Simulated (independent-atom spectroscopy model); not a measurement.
**X-ray reflectivity of ZnSe / SrTiO₃**

Calculated: specular X-ray reflectivity by Parratt recursion with Névot-Croce roughness and Henke factors; no beam divergence or background; θ is the grazing angle of incidence, not 2θ. Photon energy 17479.3 eV; layers from the top.

| layer | density (g/cm³) | thickness (nm) | roughness of its top (nm) |
| --- | --- | --- | --- |
| ZnSe | 5.05 | 5.41 | 0.6 |
| SrTiO₃ | 5.12 | substrate | 0.94 |

(θ (°), log₁₀ R): (0.100, -0.05), (0.150, -0.58), (0.200, -1.60), (0.250, -2.13), (0.300, -2.52), (0.350, -2.85), (0.400, -3.16), (0.450, -3.45), (0.500, -3.73), (0.550, -3.98), (0.600, -4.22), (0.650, -4.44), (0.700, -4.67), (0.750, -4.90), (0.800, -5.14), (0.850, -5.37), (0.900, -5.60), (0.950, -5.84), (1.000, -6.07), (1.050, -6.31), (1.100, -6.55), (1.150, -6.80), (1.200, -7.05), (1.250, -7.30), (1.300, -7.56), (1.350, -7.82), (1.400, -8.09), (1.450, -8.37), (1.500, -8.65), (1.550, -8.93)

The reflectivity stays below one half from 0.15° on. Away from its ends the grid shows no minima deeper than 0.02 in log₁₀ R, and log₁₀ R is -8.9 at 1.55°.
